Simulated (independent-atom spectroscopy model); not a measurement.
## Ca₂FeCuSO₃: ion backscattering

Material: Ca₂FeCuSO₃, density 4.147 g/cm³ (from a DFT-relaxed cell). Calculated for a thin film: kinematic factor at the mean atomic weight, Rutherford cross section in the laboratory frame with L'Ecuyer screening, area = atoms × cross section. Energy loss, isotope splitting and nuclear resonances are left out, resolution is ideal, and atoms about as light as the ion give no peak.

Conditions: 0.1 MeV ¹H ions, scattering angle 150°.

```tsv
energy (keV)	assignment	relative intensity	kinematic factor	cross section (b/sr)
79.0	O	23.5	0.7903	9.38
88.9	S	31.2	0.8893	37.3
91.0	Ca	96.8	0.9104	57.9
93.5	Fe	80.9	0.9349	96.7
94.3	Cu	100.0	0.9426	120
```

Task: How do the shares of the listed intensity compare with the atomic fractions?

Result: Cu: 30.1 % of the intensity, 12.5 % of the atoms; Ca: 29.1 % of the intensity, 25.0 % of the atoms; Fe: 24.3 % of the intensity, 12.5 % of the atoms; S: 9.4 % of the intensity, 12.5 % of the atoms; O: 7.1 % of the intensity, 37.5 % of the atoms. The Rutherford cross section grows roughly as Z².
